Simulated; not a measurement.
NiMo2B2 (space group Immm), energy against volume

NiMo₂B₂ (space group Immm)

```xyz
5
Lattice="-1.5836 2.2613 3.5232 1.5836 -2.2613 3.5232 1.5836 2.2613 -3.5232" Properties=species:S:1:pos:R:3 pbc="T T T"
Ni     0.0000     0.0000     0.0000
B      0.0000     0.9201     3.5232
B      1.5836     1.3412     0.0000
Mo     0.0000     2.2613     1.4070
Mo     1.5836     0.0000     2.1162
```

The volume is varied about the relaxed value V₀ at fixed cell shape. The atoms relax within the cell's symmetry.

The numbers are results of PBEsol (plane waves to 420 eV, PAW, scalar-relativistic), not measurements. k mesh 13×13×13 (Γ-centred), Fermi-Dirac smearing 0.05 eV. The energy includes the smearing's −TS. Compression counts positive. With the shape held, the modulus is that of even scaling; a crystal free to change shape is softer. NiMo2B2 is run without spin polarisation. NiMo2B2 was relaxed with its symmetry unable to fall. ΔE is measured from the relaxed starting cell.

```json
[
 {"V (Å³/cell)": "42.39", "ΔE (eV/atom)": "0.351", "P (GPa)": "81.1"},
 {"V (Å³/cell)": "44.01", "ΔE (eV/atom)": "0.210", "P (GPa)": "58.8"},
 {"V (Å³/cell)": "45.62", "ΔE (eV/atom)": "0.111", "P (GPa)": "40.2"},
 {"V (Å³/cell)": "47.24", "ΔE (eV/atom)": "0.046", "P (GPa)": "24.4"},
 {"V (Å³/cell)": "48.85", "ΔE (eV/atom)": "0.011", "P (GPa)": "11.2"},
 {"V (Å³/cell)": "50.47", "ΔE (eV/atom)": "0.000", "P (GPa)": "0.0"},
 {"V (Å³/cell)": "52.08", "ΔE (eV/atom)": "0.010", "P (GPa)": "-9.4"},
 {"V (Å³/cell)": "53.70", "ΔE (eV/atom)": "0.037", "P (GPa)": "-17.3"},
 {"V (Å³/cell)": "55.31", "ΔE (eV/atom)": "0.078", "P (GPa)": "-23.8"},
 {"V (Å³/cell)": "56.93", "ΔE (eV/atom)": "0.132", "P (GPa)": "-29.3"},
 {"V (Å³/cell)": "58.54", "ΔE (eV/atom)": "0.196", "P (GPa)": "-33.8"}
]
```

Summary:

```
Item                                                                           Value
---------------------------------------------------------------------  -------------
Pressure at the smallest volume                                             81.1 GPa
Energy cost of the largest compression                                  351 meV/atom
Energy cost of the largest expansion                                    196 meV/atom
Bulk modulus at fixed cell shape B₀ (third-order Birch-Murnaghan fit)        318 GPa
Pressure derivative B₀′ (fit)                                                    4.4
Equilibrium volume of the fit                                          10.09 Å³/atom
Pressure for 5 % compression (fit)                                          18.2 GPa
```

(Under strain, the slope of the energy per volume gives the stress and its curvature an elastic modulus.)
